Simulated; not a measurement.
Data:

SnC:
Space group P6₃mc (No. 186); a = b = 3.5533 Å, c = 5.8179 Å, α = β = 90.00°, γ = 120.00°

```tsv
atom	site	symmetry	x	y	z
Sn	2b	3m.	0.3333	0.6667	0.0003
C	2b	3m.	0.6667	0.3333	0.1247
```

This is the PBEsol-relaxed structure.

All from PBEsol in a plane-wave PAW code, unless another level is named. Estimate the electronic dielectric constant ε∞ (DFPT).

9.68 (xx = yy), 10.1 (zz).

What about the Born charges (a third of the trace)?

Sn +2.86, C -2.86 e.

Space group P6_3mc (wurtzite). The start of the workflow was typed in or built on a structure type; neither database checked (COD, Materials Project) lists it. Whether it is the stable phase at ambient conditions was not checked. The cell was relaxed with PBEsol under the symmetry of its start; of distortions, only those at the zone centre were tested. Its formation energy is positive at this level, so the cell may be metastable or incomplete. Scalar-relativistic: spin–orbit coupling is off unless named, which matters more the heavier the elements.

Potentials: the earlier of the program's two PAW sets. The files were generated under PBE; for other functionals the program regenerates the frozen cores, and for LDA and PBEsol the local potential too.
